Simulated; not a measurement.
Starting cell, YN (rock salt):

```
YN
1.0
    0.00000     4.89567     4.89567
    2.44784     0.00000     2.44784
    2.44784     2.44784     0.00000
N Y
2 2
Direct
  0.00000   0.00000   0.00000
  0.50000   0.00000   0.00000
  0.25000   0.50000   0.50000
  0.75000   0.50000   0.50000
```

A phonon eigenvector at L = (0.5, 0.0, 0.0) is frozen into this cell: atom i moves by Q times the vector below, so Q is the largest atomic displacement, in Å. The cell is held. It is one choice among 2 degenerate patterns. (q is in reciprocal vectors of the primitive cell; the cell shown is doubled to hold the pattern.)

| atom | x | y | z |
|---|---|---|---|
| Y3 | -0.285 | 0.520 | -0.805 |
| Y4 | 0.285 | -0.520 | 0.805 |

Atoms not listed stay in place.

The numbers are results of r2SCAN (plane waves to 500 eV, PAW, scalar-relativistic), not measurements. k mesh 6×12×12 (Γ-centred), Fermi-Dirac smearing 0.05 eV. YN is run without spin polarisation. YN was relaxed with its symmetry unable to fall.

```tsv
Q (Å)	−dE/dQ from forces (eV/Å)
-0.100	1.237
-0.083	1.029
-0.067	0.822
-0.050	0.615
-0.033	0.410
-0.017	0.205
0.000	0.000
0.017	-0.205
0.033	-0.410
0.050	-0.615
0.067	-0.822
0.083	-1.029
0.100	-1.237
```

Q: What harmonic wavenumber does the curvature at Q = 0 give?

A: 137 cm⁻¹. E″ = 12.29 eV/Å², M = Σ mᵢ|uᵢ|² = 177.8 u, ν̃ = 521.5·√(|E″|/M).

(A displaced cell: forces are minus the slopes of the energy, force constants its curvatures, and phonons follow from these.)
